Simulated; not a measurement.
CdTe:
```
CdTe
1.0
    4.56214     0.00000     0.00000
   -2.28107     3.95093     0.00000
    0.00000     0.00000    10.46962
Cd Te
3 3
Direct
  0.00000   0.49982   0.66667
  0.50018   0.50018   0.00000
  0.49982   0.00000   0.33333
  0.00000   0.49992   0.16667
  0.50008   0.50008   0.50000
  0.49992   0.00000   0.83333
```

Relaxed with r²SCAN. Special points in fractions of this cell's reciprocal vectors: Γ (0.000, 0.000, 0.000); M (0.500, 0.000, 0.000); K (0.333, 0.333, 0.000); A (0.000, 0.000, 0.500); L (0.500, 0.000, 0.500); H (0.333, 0.333, 0.500).

Q: List the band energies nearest the valence-band maximum at these points for the unnamed program at the r²SCAN with spin–orbit coupling level (PAW).

A: In eV from the valence-band maximum; about four levels below and three above (degenerate sets whole), none deeper than 8.9 eV; points with the same levels are listed once.

```
k                    below                above
-  -----------------------  -------------------
Γ  -0.44 -0.44 -0.06 -0.06  0.50 0.50 2.83 2.83
M  -1.38 -1.38 -1.03 -1.03  1.77 1.77 2.06 2.06
K  -1.37 -1.37 -1.18 -1.17       1.30 1.30 2.78
A  -0.53 -0.53 -0.01 -0.01  2.05 2.05 2.05 2.05
L  -1.48 -1.48 -1.00 -1.00  1.47 1.47 2.45 2.45
H  -1.68 -1.68 -0.78 -0.78       2.63 2.63 2.81
```

Space group P6_422. The first step of the workflow began from a Materials Project structure, measured or hypothetical; the Crystallography Open Database copy checked does not list it. It is not the phase usual at ambient conditions (space group No. 216). The r²SCAN relaxation kept the symmetry of its start; its stability against distortions is not shown here. Point labels and valley counts follow the cell and symmetry of the run, lower than the named group.

Potentials: the earlier of the program's two PAW sets. The files were generated under PBE; for other functionals the program regenerates the frozen cores, and for LDA and PBEsol the local potential too.
